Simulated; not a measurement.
NaI (rock salt, Fm-3m) at seven volumes, PBEsol in a plane-wave PAW code, scaled uniformly. One row is withheld.

```tsv
V (Å³/atom)	P (GPa)	gap on the k-mesh (eV)
29.863	2.01	3.87
30.848	?	?
31.832	0.56	3.68
32.817	0.00	3.59
33.801	-0.47	3.52
34.786	-0.86	3.45
35.770	-1.20	3.38
```

Fit the shown pressures and predict the withheld one.

P = (3/2)B₀(x^(7/2) − x^(5/2))[1 + (3/4)(B′ − 4)(x − 1)] with x = (V₀/V)^(2/3). Least squares on the six rows gives V₀ = 32.820 Å³/atom, B₀ = 17.0 GPa, B′ = 4.71. At V = 30.848, x = 1.0422 and P = 1.22 GPa. The run itself gave 1.22 GPa.

Do the same for the gap.

A parabola in y = ln(V/V₀) gives E_g = 3.59 + (-2.7)y + (2)y² eV; at y = -0.0620 that is 3.77 eV. The run gave 3.77 eV.

The cell was relaxed with PBEsol under the symmetry of its start. Scalar-relativistic: spin–orbit coupling is off unless named, which matters more the heavier the elements.

Potentials: the later of the program's two PAW sets.
